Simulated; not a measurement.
## MnGe: do energies and stresses tell the same story?

Computed with DFT PBE, scalar-relativistic, plane waves, PAW.

Settings: cutoff 420 eV, Γ-centred mesh 8×8×8 on the computed 8-atom cell, Gaussian smearing of 0.10 eV; collinear spin from starting moments 2.31 2.31 2.31 2.31 0 0 0 0 μB.

Relaxed cell: P2_13, a = 4.758 Å, b = 4.758 Å, c = 4.758 Å, α = 90.00°, β = 90.00°, γ = 90.00°, 8 atoms in the primitive cell. Whether it is the stable form of this composition wasn't checked.

Energies at zero smearing and pressures from the stress tensor, at volumes with shape and atoms relaxed:
```tsv
V (Å³/atom)	E − E(first) (meV/atom)	P (GPa)
12.250	0.00	11.09
12.654	-28.82	9.61
13.057	-47.00	4.55
13.461	-52.91	-0.01
13.865	-47.76	-3.91
14.269	-33.78	-7.03
```

Question: Check P = −dE/dV between neighbouring volumes, and get the bulk modulus from the pressures alone.

Answer: With 1 eV/Å³ = 160.2 GPa:
```json
{"middle V (Å³/atom)": "12.452", "−ΔE/ΔV (GPa)": "11.434", "mean P (GPa)": "10.349"}
{"middle V (Å³/atom)": "12.856", "−ΔE/ΔV (GPa)": "7.211", "mean P (GPa)": "7.080"}
{"middle V (Å³/atom)": "13.259", "−ΔE/ΔV (GPa)": "2.346", "mean P (GPa)": "2.270"}
{"middle V (Å³/atom)": "13.663", "−ΔE/ΔV (GPa)": "-2.042", "mean P (GPa)": "-1.959"}
{"middle V (Å³/atom)": "14.067", "−ΔE/ΔV (GPa)": "-5.549", "mean P (GPa)": "-5.473"}
```

The two differ by 1.09 GPa at most. The largest site moment goes from 1.07 to 2.22 μB along the series, which bends P(V). Around V = 13.461 Å³/atom, the two neighbours give B = −V ΔP/ΔV = 13.461 × 8.46 / 0.808 = 141.0 GPa, against B0 = 140.7 GPa from the Birch–Murnaghan fit of the energies, which describes these points poorly (B0' = 1.2).

Only parallel moments were tried here.

Only this magnetic start was tried.

Cost: 7 of the runs behind this (inputs of 8 atoms) took 2.7 to 8.4 min of wall time each (median 3.3 min), on 2 threads of Arm Neoverse V1 or Intel Xeon at 2.5 GHz (Skylake/Cascade Lake). For example: PBE relaxation (5 runs), 2.7 to 4.5 min each; PBE cell relaxation, 8.4 min. Launch command: `dft run input.yaml --threads 2 --pin off --max-ram 5120MiB --backend cpu --events-out ev --progress --plain --runs-dir out`. This isn't a like-for-like benchmark. The hosts were shared with other jobs. The program was a development build.
